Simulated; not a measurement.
MnPt:
```xyz
4
Lattice="3.9681 0.0000 0.0000 0.0000 3.9681 0.0000 0.0000 0.0000 3.7167" Properties=species:S:1:pos:R:3 pbc="T T T"
Pt     1.9841     0.0000     1.8584
Mn     0.0000     0.0000     0.0000
Pt     0.0000     1.9841     1.8584
Mn     1.9841     1.9841     0.0000
```
Starting moments (μB, in the order of the atoms Pt Mn Pt Mn): 0.0 3.8 0.0 -3.8.

Relaxed with PBE.

Which orbitals make up the states near the Fermi level in DFT-PBE with PAW potentials?

Within 0.5 eV of the Fermi level: Mn 3d 67 %, Pt 5d 15 %, outside the projected shells 11 %. Projections are on Löwdin-orthogonalised atomic valence shells; empty p or d shells of many metals are not among them.

Tabulate the density of states.

States/eV per cell of 4 atoms, in 0.25 eV bins, energy from the Fermi level.

```
E (eV)  total  Pt 5d  Mn 3d  Pt 6s
------  -----  -----  -----  -----
-7.85    0.57   0.04   0.01   0.32
-7.60    0.69   0.07   0.02   0.40
-7.35    0.80   0.10   0.03   0.43
-7.10    0.88   0.15   0.05   0.45
-6.85    1.00   0.23   0.08   0.47
-6.60    1.70   0.65   0.21   0.57
-6.35    2.74   1.37   0.39   0.64
-6.10    3.45   2.01   0.51   0.51
-5.85    4.97   3.27   0.77   0.37
-5.60    6.27   4.01   1.20   0.31
-5.35    6.40   4.33   1.54   0.26
-5.10    6.60   4.69   1.46   0.25
-4.85    5.09   3.54   1.29   0.12
-4.60    5.12   3.62   1.21   0.11
-4.35    4.48   3.00   1.12   0.14
-4.10    6.62   4.39   1.81   0.18
-3.85    6.20   3.63   2.12   0.18
-3.60    5.35   2.85   2.06   0.17
-3.35    5.65   2.77   2.45   0.15
-3.10    7.17   4.06   2.62   0.19
-2.85    7.52   3.51   3.52   0.20
-2.60    7.40   2.99   3.98   0.18
-2.35    9.90   4.27   5.20   0.14
-2.10    5.95   2.85   2.72   0.10
-1.85    4.32   2.08   1.88   0.08
-1.60    4.44   1.85   1.73   0.14
-1.35    3.71   1.52   1.37   0.13
-1.10    3.59   1.64   1.42   0.08
-0.85    3.51   1.87   1.41   0.05
-0.60    1.23   0.59   0.48   0.03
-0.35    0.44   0.20   0.12   0.02
-0.10    0.35   0.09   0.14   0.01
0.15     0.96   0.15   0.53   0.06
0.40     7.07   0.84   5.15   0.34
0.65     8.54   1.24   6.48   0.27
0.90    10.33   1.85   7.50   0.43
1.15     5.78   0.83   4.35   0.21
1.40     3.99   0.44   3.00   0.15
1.65     2.10   0.24   1.45   0.10
1.90     1.70   0.18   1.04   0.08
2.15     1.03   0.09   0.51   0.07
2.40     0.93   0.09   0.40   0.08
2.65     1.27   0.12   0.53   0.15
2.90     1.93   0.18   0.77   0.27
3.15     1.48   0.13   0.47   0.20
3.40     1.27   0.10   0.33   0.18
3.65     1.15   0.08   0.25   0.16
3.90     1.04   0.06   0.19   0.14
4.15     0.95   0.05   0.15   0.13
4.40     0.86   0.04   0.12   0.11
4.65     0.80   0.04   0.10   0.11
```

Space group P4/mmm (L1₀ or tetragonal B2). The workflow started from an entry of the Crystallography Open Database (COD). Its standing as an ambient phase is unchecked. The cell was relaxed with PBE under the symmetry of its start, as lowered by the spin order; its stability against distortions is not shown here. Spin order of the final state: antiferromagnetic, chosen from 5 collinear starts compared on coarse meshes (ties went to the first, and starts can fall back to one state), not a proven ground state. Spin–orbit coupling is left out wherever it is not named.

Potentials: the later of the program's two PAW sets.
